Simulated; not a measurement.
The relaxed structure here is a generated cell of TiSi2: the first start was made by a random draw of sites in a space group, and the end was not matched to a known phase here, so it may be hypothetical. Known forms of TiSi2 include space group No. 63, 70.

The end point of a relaxation of TiSi$_{2}$. Method: PBE (plane waves to 420 eV, PAW, scalar-relativistic).

```
CELL_PARAMETERS angstrom
      3.50545     0.00000     0.00000
      0.00000     3.50545     0.00000
      0.00000     0.00000     4.98605
ATOMIC_POSITIONS crystal
  Si 0.50000 0.50000 0.50000
  Si 0.00000 0.00000 0.00000
  Ti 0.00000 0.00000 0.50000
```

Determine the symmetry and give the standard cell with its independent sites.

Space group P4/mmm (No. 123); a = b = 3.5055 Å, c = 4.9860 Å, α = β = γ = 90.00°

```json
[
 {"atom": "Si", "site": "1d", "symmetry": "4/mmm", "x": "0.5000", "y": "0.5000", "z": "0.5000"},
 {"atom": "Si", "site": "1a", "symmetry": "4/mmm", "x": "0.0000", "y": "0.0000", "z": "0.0000"},
 {"atom": "Ti", "site": "1b", "symmetry": "4/mmm", "x": "0.0000", "y": "0.0000", "z": "0.5000"}
]
```

Give the shortest distances between elements (the closest pairs, up to four, under 3.6 Å).

Si–Ti 2.48 Å; Si–Si 3.51 Å; Ti–Ti 3.51 Å.

```json
{
 "volume_per_atom": "20.42 Å³",
 "band_gap": "no gap (metallic)",
 "Density of states at the Fermi level": "about 0.47 states/eV/atom (0.05 eV Fermi–Dirac broadening, 13×13×10 k-mesh)"
}
```

No spin polarisation in the result.

The run could not lose the symmetry of its start, so the end can be a saddle point.

All atoms sit on sites fixed by symmetry, so only the cell could relax.
